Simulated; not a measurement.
input.yaml

```yaml
crystal:
  lattice:
    - [14.0, 0.0, 0.0]
    - [0.0, 14.4, 0.0]
    - [0.0, 0.0, 14.8]
  atoms:
    - { symbol: C, position: [0.5, 0.5, 0.5], spin: 2.0 }
  symmetry: { detect: false, time_reversal: true }
hamiltonian:
  xc: r2scan
  pseudopotentials:
    kind: paw
    paw:
      C: "pseudopotentials/C.paw"
basis:
  ecutwfc: 500
  fft_grid_basis: typed
kpoints:
  mp_grid: { grid: [1, 1, 1], shift: [0, 0, 0] }
magnetization:
  spin_polarized: true
scf:
  occupations: { method: fermi_dirac, width: 0.01 }
```

Terminal output

```
Engine: dft, aarch64-unknown-linux-gnu
Pseudopotentials: kind: paw
Pseudopotential: C, paw, valence charge 4, recommended cutoff 500 eV (meta_gga) 
Functional definition: r2SCAN
  parameter k0 = 0.174
  parameter k1 = 0.065
  parameter a1 = 4.9479
  exchange = r2scan_x(k0 = k0, k1 = k1, a1 = a1)
  correlation = r2scan_c
Crystal: 1 atoms, lattice volume = 2983.680 Å³
Basis set: ecut = 500 eV, 75747 PW (Γ), exchange–correlation on 432×432×432 points (64 copies of the dense FFT grid, shifted against one another)
Bands: 7, of which v1, the nominal top of the filled ones, is band 2 counted from 1 (1 counted from 0)
Symmetry: 1 space group operations
k-points: 1
Non-local potential: C, projectors of the file, l = 0: 2, l = 1: 2, l = 2: 1
PAW form: soft (Blöchl's): semilocal exchange-correlation on the pseudo side does not see the compensation charge
PAW frozen core: C, regenerated for the run's functional (the file was generated under x = pbe(κ = 0.804, μ = 0.2195149727645171), c = pbe(β = 0.06672455060314922))
PAW one-centre angular grid: C, 302 points (default); XC on 239 of its mesh's 2573 points in the sphere
Initial density: superposition of atomic densities (neutral atoms: chi_scale 0, normalization atom)
Starting moments: Σ|m| = 2 μB on 1 of 1 site
Initial wavefunctions: pseudopotential atomic-orbital guess
Functional: x = r2scan, c = r2scan; τ floored in thin density (d = 2e-4 eV/Å³)
iter 1 solved again at ethr=2.86e-4 eV; its pass at ethr=3.10e-3 eV (dr2=1.14e-2 eV) is discarded
SCF iter   1: F=—  HF=-243.540482 eV  |F-HF|=—  |Δ(HF+E_count)|=         —  Δρ=8.69e-4 (↑7.76e-4 ↓8.69e-4)  dr2=1.15e-2  dr2_τ=3.63e-2  dr2_m=1.72e-2  M=2.000 μB ∫|m|=2.000 μB  β_m=0.30  ethr=2.86e-4  ⟨swp⟩=1.0  Hψ=127  notcnv=0
spin=Collinear: Resta preconditioning applied to the charge; magnetization (m = ρ↑ − ρ↓) channel mixes plain (no charge-response kernel on spin).
SCF iter   2: F=—  HF=-243.574304 eV  |F-HF|=—  |Δ(HF+E_count)|=   3.38e-2  Δρ=5.96e-4 (↑5.07e-4 ↓5.96e-4)  dr2=3.93e-3  dr2_τ=3.19e-4  dr2_m=7.89e-3  M=2.000 μB ∫|m|=2.000 μB  β_m=1.00  ethr=2.86e-4  ⟨swp⟩=5.5  Hψ=44  notcnv=0  κ⁻¹=1.0e0(r=1)
spin-set hold released at iteration 2 (site moments show no strong build): the magnetisation degrees of freedom join the quasi-Newton model from the next iteration; the mixer history was kept
SCF iter   3: F=—  HF=-243.565591 eV  |F-HF|=—  |Δ(HF+E_count)|=   8.71e-3  Δρ=7.54e-5 (↑7.54e-5 ↓5.15e-5)  dr2=1.53e-4  dr2_τ=8.12e-6  dr2_m=5.58e-5  M=2.000 μB ∫|m|=2.000 μB  β_m=1.20  ethr=9.82e-5  ⟨swp⟩=3.5  Hψ=41  notcnv=0  defer=2  κ⁻¹=2.4e-1(r=2)
SCF iter   4: F=—  HF=-243.576970 eV  |F-HF|=—  |Δ(HF+E_count)|=   1.14e-2  Δρ=1.75e-3 (↑1.75e-3 ↓2.85e-5)  dr2=4.39e-2  dr2_τ=5.27e-4  dr2_m=2.03e-2  M=2.000 μB ∫|m|=2.000 μB  β_m=1.20  ethr=3.82e-6  ⟨swp⟩=4.5  Hψ=36  notcnv=0  defer=2  κ⁻¹=1.6e-1(r=3)
...
SCF iter  25: F=—  HF=-244.054345 eV  |F-HF|=—  |Δ(HF+E_count)|=   3.14e-6  Δρ=3.34e-6 (↑3.34e-6 ↓1.93e-6)  dr2=3.28e-7  dr2_τ=4.66e-9  dr2_m=1.76e-8  M=2.000 μB ∫|m|=2.018 μB  β_m=1.20  ethr=1.02e-8  ⟨swp⟩=3.5  Hψ=31  notcnv=0  defer=2  κ⁻¹=9.1e-3(r=5)
SCF iter  26: F=—  HF=-244.054348 eV  |F-HF|=—  |Δ(HF+E_count)|=   2.56e-6  Δρ=3.57e-6 (↑3.57e-6 ↓1.78e-6)  dr2=3.04e-7  dr2_τ=4.33e-9  dr2_m=2.72e-8  M=2.000 μB ∫|m|=2.019 μB  β_m=1.20  ethr=8.20e-9  ⟨swp⟩=3.5  Hψ=34  notcnv=0  defer=2  κ⁻¹=5.7e-3(r=6)
SCF iter  27: F=—  HF=-244.054348 eV  |F-HF|=—  |Δ(HF+E_count)|=   2.00e-8  Δρ=3.55e-6 (↑3.55e-6 ↓1.78e-6)  dr2=3.03e-7  dr2_τ=4.33e-9  dr2_m=2.65e-8  M=2.000 μB ∫|m|=2.019 μB  β_m=1.20  ethr=7.60e-9  ⟨swp⟩=1.0  Hψ=12  notcnv=0  defer=2  κ⁻¹=7.8e-5(r=7)
SCF iter  28: F=—  HF=-244.054323 eV  |F-HF|=—  |Δ(HF+E_count)|=   2.44e-5  Δρ=3.46e-6 (↑3.46e-6 ↓1.72e-6)  dr2=2.67e-7  dr2_τ=7.45e-9  dr2_m=2.78e-8  M=2.000 μB ∫|m|=2.019 μB  β_m=1.20  ethr=7.57e-9  ⟨swp⟩=7.0  Hψ=49  notcnv=0  defer=2  κ⁻¹=7.6e-5(r=8)
SCF iter  29: F=—  HF=-244.054325 eV  |F-HF|=—  |Δ(HF+E_count)|=   1.82e-6  Δρ=5.60e-6 (↑5.60e-6 ↓1.20e-6)  dr2=4.97e-7  dr2_τ=9.72e-9  dr2_m=1.61e-7  M=2.000 μB ∫|m|=2.019 μB  β_m=1.20  ethr=6.68e-9  ⟨swp⟩=3.0  Hψ=33  notcnv=0  defer=2  κ⁻¹=2.6e-5(r=8)
SCF iter  30: F=-244.054352 eV  HF=-244.054322 eV  |F-HF|=2.99e-5  |Δ(HF+E_count)|=   3.02e-6  Δρ=1.98e-6 (↑1.98e-6 ↓1.18e-6)  dr2=8.87e-8  dr2_τ=6.43e-9  dr2_m=9.69e-9  M=2.000 μB ∫|m|=2.019 μB  β_m=1.20  ethr=2.50e-9  ⟨swp⟩=1.0  Hψ=45  notcnv=0  κ⁻¹=9.9e-6(r=8)
SCF iter  31: F=-244.054354 eV  HF=-244.054358 eV  |F-HF|=3.44e-6  |Δ(HF+E_count)|=   3.57e-5  Δρ=2.57e-6 (↑2.57e-6 ↓6.61e-7)  dr2=1.05e-7  dr2_τ=1.52e-9  dr2_m=3.38e-8  M=2.000 μB ∫|m|=2.019 μB  β_m=1.20  ethr=2.22e-9  ⟨swp⟩=4.0  Hψ=30  notcnv=0  κ⁻¹=8.9e-6(r=8)
SCF iter  32: F=-244.054355 eV  HF=-244.054358 eV  |F-HF|=3.47e-6  |Δ(HF+E_count)|=   1.62e-7  Δρ=1.92e-6 (↑1.92e-6 ↓6.55e-7)  dr2=6.48e-8  dr2_τ=8.66e-10  dr2_m=1.59e-8  M=2.000 μB ∫|m|=2.019 μB  β_m=1.20  ethr=2.22e-9  ⟨swp⟩=1.0  Hψ=62  notcnv=0  κ⁻¹=8.8e-6(r=8)
SCF iter  33: F=-244.054355 eV  HF=-244.054358 eV  |F-HF|=3.35e-6  |Δ(HF+E_count)|=   3.47e-8  Δρ=2.05e-6 (↑2.05e-6 ↓6.35e-7)  dr2=7.34e-8  dr2_τ=9.00e-10  dr2_m=1.96e-8  M=2.000 μB ∫|m|=2.019 μB  β_m=1.20  ethr=1.62e-9  ⟨swp⟩=3.0  Hψ=25  notcnv=0  κ⁻¹=1.2e-4(r=7)
SCF iter  34: F=-244.054355 eV  HF=-244.054332 eV  |F-HF|=2.39e-5  |Δ(HF+E_count)|=   2.65e-5  Δρ=7.92e-6 (↑7.92e-6 ↓1.45e-6)  dr2=9.10e-7  dr2_τ=1.45e-8  dr2_m=4.43e-7  M=2.000 μB ∫|m|=2.019 μB  β_m=1.20  ethr=1.62e-9  ⟨swp⟩=5.5  Hψ=34  notcnv=0  κ⁻¹=4.1e-6(r=7)
SCF iter  35: F=-244.054353 eV  HF=-244.054312 eV  |F-HF|=4.14e-5  |Δ(HF+E_count)|=   1.97e-5  Δρ=2.59e-5 (↑2.59e-5 ↓2.17e-6)  dr2=9.11e-6  dr2_τ=1.35e-7  dr2_m=4.86e-6  M=2.000 μB ∫|m|=2.019 μB  β_m=1.20  ethr=1.62e-9  ⟨swp⟩=7.0  Hψ=51  notcnv=0  defer=2
Mixer restart at iter 35: flushing history
SCF iter  36: F=-244.054357 eV  HF=-244.054347 eV  |F-HF|=9.70e-6  |Δ(HF+E_count)|=   3.52e-5  Δρ=8.92e-6 (↑8.86e-6 ↓8.92e-6)  dr2=4.33e-6  dr2_τ=4.05e-8  dr2_m=1.59e-8  M=2.000 μB ∫|m|=2.019 μB  β_m=1.20  ethr=1.62e-9  ⟨swp⟩=4.5  Hψ=50  notcnv=0  defer=2  κ⁻¹=1.0e0(r=1)
SCF iter  37: F=-244.054357 eV  HF=-244.054350 eV  |F-HF|=6.44e-6  |Δ(HF+E_count)|=   3.48e-6  Δρ=5.54e-6 (↑5.54e-6 ↓5.51e-6)  dr2=1.68e-6  dr2_τ=2.23e-8  dr2_m=8.36e-9  M=2.000 μB ∫|m|=2.019 μB  β_m=1.20  ethr=1.62e-9  ⟨swp⟩=4.5  Hψ=34  notcnv=0  defer=2  κ⁻¹=9.4e-2(r=2)
SCF iter  38: F=-244.054357 eV  HF=-244.054359 eV  |F-HF|=2.39e-6  |Δ(HF+E_count)|=   9.01e-6  Δρ=1.90e-6 (↑1.90e-6 ↓1.21e-6)  dr2=1.34e-7  dr2_τ=5.50e-10  dr2_m=4.65e-9  M=2.000 μB ∫|m|=2.019 μB  β_m=1.20  ethr=1.62e-9  ⟨swp⟩=6.0  Hψ=44  notcnv=0  defer=2  κ⁻¹=3.8e-3(r=3)
SCF iter  39: F=-244.054357 eV  HF=-244.054358 eV  |F-HF|=1.72e-7  |Δ(HF+E_count)|=   1.90e-6  Δρ=1.76e-6 (↑1.76e-6 ↓1.09e-6)  dr2=1.12e-7  dr2_τ=4.05e-10  dr2_m=3.27e-9  M=2.000 μB ∫|m|=2.019 μB  β_m=1.20  ethr=1.62e-9  ⟨swp⟩=2.5  Hψ=24  notcnv=0  κ⁻¹=4.2e-4(r=4)
SCF iter  40: F=-244.054357 eV  HF=-244.054359 eV  |F-HF|=1.72e-6  |Δ(HF+E_count)|=   1.58e-6  Δρ=1.32e-6 (↑1.32e-6 ↓7.28e-7)  dr2=5.67e-8  dr2_τ=2.58e-10  dr2_m=2.53e-9  M=2.000 μB ∫|m|=2.019 μB  ethr=1.62e-9  ⟨swp⟩=2.5  Hψ=24  notcnv=0
SCF 1 converged in 40 iterations: F = -244.054357 eV  dr2 = 5.67e-8
```

The calculation hadn't finished when its time ran out.
